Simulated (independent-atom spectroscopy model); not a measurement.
## NdPb₇F₁₇: ion backscattering

Material: NdPb₇F₁₇, density 7.41 g/cm³ (from a DFT-relaxed cell). Simulated ion backscattering from a thin film (Rutherford cross sections with L'Ecuyer screening, mean atomic weights, no energy loss or resonances); ideal resolution, and atoms about as light as the ion give no peak.

Conditions: 2 MeV ⁴He ions, scattering angle 170°.

```
energy (keV)  assignment  relative intensity  kinematic factor  cross section (b/sr)
         856           F                 2.7            0.4278                0.0974
        1791          Nd                 7.7            0.8957                  4.67
        1852          Pb               100.0            0.9262                  8.68
```

Q: How do the shares of the listed intensity compare with the atomic fractions?

A: Pb: 90.6 % of the intensity, 28.0 % of the atoms; Nd: 7.0 % of the intensity, 4.0 % of the atoms; F: 2.5 % of the intensity, 68.0 % of the atoms. The Rutherford cross section grows roughly as Z².
